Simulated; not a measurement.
Formation energies at 0 K from PBEsol (plane waves, PAW), against the elements in the same set-up, with no fitted corrections:

```tsv
phase	ΔH_f (eV/atom)
Ge3N4, P6_3/m (Ge on 6h, N on 2c, N on 6h)	-0.146
MnGe, CsCl type	0.039
Mn4N, Pm-3m (Mn on 1a, Mn on 3c, N on 1b)	-0.197
```

Task: Is Mn3GeN, anti-perovskite stable against these phases and the elements? Estimate its formation energy too.

Result: Its ΔH_f is -0.295 eV/atom. The lowest competing mixture is 0.75 Mn4N + 0.16 Ge + 0.09 Ge3N4 (fractions of atoms) at -0.160 eV/atom, so it lies 134 meV/atom below it and is stable within this set. Known compounds such as Mn5Ge3, Mn3N2 and MnGeN2 are not among these phases; they could shrink this margin or change the verdict.

Spin orders computed, not proven ground states: Mn3GeN, anti-perovskite ferromagnetic with small moments (about 0.77 μB per Mn) and a contracted cell (a = 3.72 Å), whereas the real compound is antiferromagnetic at low temperature, an order not tried here, so its ΔH_f belongs to this state only; MnGe, CsCl type ferromagnetic; Mn4N, Pm-3m (Mn on 1a, Mn on 3c, N on 1b) ferrimagnetic. Constructed cells (a structure type filled with these elements, in neither database checked): MnGe, CsCl type. Typed or built starts, not in the databases checked: Mn3GeN, anti-perovskite. Relaxed far from the usual cell of the phase: Mn4N, Pm-3m (Mn on 1a, Mn on 3c, N on 1b). All cells were relaxed under the symmetry of their starts (and spin orders); stability against distortions was not tested throughout. Scalar-relativistic: spin–orbit coupling is off unless named, which matters more the heavier the elements.

Potentials: the earlier of the program's two PAW sets. The files were generated under PBE; for other functionals the program regenerates the frozen cores, and for LDA and PBEsol the local potential too.

Formation energies count from the lowest solids of the elements computed at the same level, not from gases.
